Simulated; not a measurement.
# Cr2N and its competing phases

Theory: DFT PBE, scalar-relativistic, plane waves, PAW. All cells share a 420 eV cutoff and Γ-centred k meshes spaced at most about 0.3 Å⁻¹ (about 0.25 or finer for metals, 2π included). Cells run with spin keep no moment; the others have no spin polarisation.

Formation energies are uncorrected and refer to the elements' standard structures at the same level (N₂ as a molecule).

All energies are static (0 K, no zero-point motion).

The competitors are the elements and 3 reference phases of this chemical system (from databases or known types: Cr2N, CrN, CrN2), relaxed at the same level; other known phases may be missing.

The candidate was reached from: a relaxed cell, shaken at random and relaxed again.

```cif
data_structure
_symmetry_space_group_name_H-M 'P-3m1'
_symmetry_Int_Tables_number 164
_cell_length_a 2.8332
_cell_length_b 2.8332
_cell_length_c 4.2237
_cell_angle_alpha 90.000
_cell_angle_beta 90.000
_cell_angle_gamma 120.000
_cell_volume 29.36
loop_
_atom_site_label
_atom_site_type_symbol
_atom_site_symmetry_multiplicity
_atom_site_Wyckoff_symbol
_atom_site_fract_x
_atom_site_fract_y
_atom_site_fract_z
_atom_site_occupancy
Cr1 Cr 2 d 0.66667 0.33333 0.24647 1
N1 N 1 a 0.00000 0.00000 0.00000 1
```

Question: Is it stable, and against what?

Answer: Not the lowest form: another structure of the same formula lies lower. Its formation energy is -0.247 eV/atom. The lowest competing phase at this composition is this:

| phase | space group | source | share of atoms | ΔE_f (eV/atom) |
| --- | --- | --- | --- | --- |
| Cr2N | P-31m (No. 162) | COD | 1.0000 | -0.386 |

The candidate lies 139 meV/atom above this phase (138 meV/atom from unrounded values). The candidate matches no cell in the subsets of the Crystallography Open Database and the Materials Project at hand. It is metastable at best. Whether it is a true minimum wasn't tested by phonons. It has the anti-cadmium iodide type.
